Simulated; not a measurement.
A relaxed cell of AlInSb2 is given with its symmetry left out. The cell was found from a structure generator's guess, not taken from experiment.

Theory: DFT PBE, scalar-relativistic, plane waves, PAW. Cutoff 420 eV, Γ-centred mesh, Gaussian smearing, no spin polarisation.

```
Al In Sb
1.0
    -2.12398    2.12398    6.09003
     2.12398   -2.12398    6.09003
     2.12398    2.12398   -6.09003
Al In Sb
1 1 2
Cartesian
  0.0000 0.0000 6.0900
  0.0000 0.0000 0.0000
  0.0000 0.0000 3.2540
  0.0000 0.0000 8.9261
```

Energies over the elements count from the elements' standard structures at the same level, with no fitted energy shifts.

Question: What space group does it have?

Answer: I4/mmm (No. 139). Conventional cell: a = 4.248 Å, c = 12.180 Å. Around Al lie 2 Sb at 2.84 Å and 4 In at 3.00 Å; around In lie 4 Al at 3.00 Å and 2 Sb at 3.25 Å; around Sb lie 1 Al at 2.84 Å, 4 Sb at 3.03 Å and 1 In at 3.25 Å.

Question: How far does it lie from the elements in energy?

Answer: +0.14 eV/atom. It can't be a ground state, since the elements alone are lower.

Question: Is it a metal?

Answer: Yes, bands cross the Fermi level on the 16×16×16 mesh.

The last run used a 16×16×16 mesh for its 4-atom cell and Gaussian smearing of 0.10 eV. These runs have no spin–orbit coupling, which can matter for Sb. Symmetry constrained the relaxation, so the result can be a saddle point. Another cell of AlInSb2 relaxed alike, in P-4m2 (a Materials Project cell), lies 284 meV/atom lower, so this cell isn't the stable form at this level.

Wall time of the runs with 4 atoms in the input, where recorded: PBE single point, 3.3 s; PBE cell relaxation (3 runs), 46 s to 2.5 min each. They ran on one thread of Intel Xeon 6975P-C (Granite Rapids). Launch command: `dft run input.yaml --threads 1 --pin off --max-ram 2560MiB --backend cpu --events-out ev --progress --plain --runs-dir out`. Each time covers all that its run computed. The hosts were shared, and the program was a development build.
